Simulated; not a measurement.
GaN:
```xyz
8
Lattice="5.4705 0.0000 0.0000 0.0000 5.4705 0.0000 0.0000 0.0000 3.1833" Properties=species:S:1:pos:R:3 pbc="T T T"
Ga     1.7538     3.7167     0.0000
Ga     3.7167     1.7538     0.0000
Ga     4.4891     4.4891     1.5917
Ga     0.9814     0.9814     1.5917
N      1.7369     1.7369     0.0000
N      3.7336     3.7336     0.0000
N      0.9983     4.4722     1.5917
N      4.4722     0.9983     1.5917
```

x, y and z are the axes in which the lattice vectors are written.

Task: Give the high-frequency dielectric tensor and the Born effective charge tensors of the independent atoms from DFPT, plane-wave PAW PBEsol.

Result: 
ε∞:
```
5.73  0.00  0.00
0.00  5.73  0.00
0.00  0.00  5.70
```
Z* of atom 1 (Ga), rows: field, columns: displacement, in e:
```
 2.65  -0.29   0.00
-0.29   2.65   0.00
 0.00   0.00   2.59
```
Z* of atom 5 (N), rows: field, columns: displacement, in e:
```
-2.65  -0.35   0.00
-0.35  -2.65   0.00
 0.00   0.00  -2.59
```

Space group P4_2/mnm. The start of the workflow was typed in or built on a structure type; neither database checked (COD, Materials Project) lists it. It is not the phase usual at ambient conditions (space group No. 186, 216). Symmetry was held in the PBEsol relaxation; phonons on a q-mesh show no instability. Scalar-relativistic: spin–orbit coupling is off unless named, which matters more the heavier the elements.

Potentials: the earlier of the program's two PAW sets. The files were generated under PBE; for other functionals the program regenerates the frozen cores, and for LDA and PBEsol the local potential too.
